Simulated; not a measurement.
## TiAl3-type AcAl3

Method: PBEsol, scalar-relativistic; no spin polarisation; PAW, 600 eV, Γ-centred 10×10×10 mesh, 0.05 eV Gaussian smearing; PAW files: the program's generated set soft_2.

```
CELL_PARAMETERS angstrom
-2.33206 2.33206 4.35854
2.33206 -2.33206 4.35854
2.33206 2.33206 -4.35854
ATOMIC_POSITIONS crystal
Ac 0.00000 0.00000 0.00000
Al 0.50000 0.50000 0.00000
Al 0.75000 0.25000 0.50000
Al 0.25000 0.75000 0.50000
```

The cell came from substitution into a structure type; no database entry of this phase was matched, which doesn't show that none exists.

Cell and atoms are those of this level's equilibrium.

The cell has space group I4/mmm (read at 0.01 Å). In it the stress is -0.08, -0.08, -0.10, 0.00, 0.00, 0.00 GPa and the largest force component 0.000 eV/Å. Each change below starts from this cell, without further relaxation. Stress is in GPa, positive in compression, in the order xx, yy, zz, yz, xz, xy; energies are counted from the cell above and are free energies with the smearing's entropy, which match forces and stress in a metal.

Question: What happens when atom 1 (Ac) is moved by 0.12 Å along z?

Answer: The energy changes by 51.8 meV per cell, and the force on it along the shift is -0.864 eV/Å (−F/u = 7.20 eV/Å²). Stress: 0.16, 0.16, -0.02, 0.00, 0.00, 0.00.
| atom | Fx (eV/Å) | Fy | Fz |
| --- | --- | --- | --- |
| Ac1 | 0.000 | 0.000 | -0.864 |
| Al2 | 0.000 | 0.000 | -0.058 |
| Al3 | 0.000 | 0.000 | 0.461 |
| Al4 | 0.000 | 0.000 | 0.461 |
In a harmonic crystal the energy would rise by −½F·u = ½ × 7.20 × 0.12² eV = 51.8 meV, which matches.

Question: A single strain component, atoms carried along, gave the stress 0.80, 0.80, 1.01, 0.00, 0.00, 0.00. Which component, and about how large?

Answer: An engineering strain of -2 % in zz; the energy changes by 5.6 meV per cell.

For elements this heavy, spin–orbit coupling would shift levels and gaps; it isn't included here.

Cost: 3 timed runs behind this (PBEsol single point; inputs of 4 atoms) took 8.7 to 25 s of wall time each, on 4 threads (processor not recorded). The program was a development build.
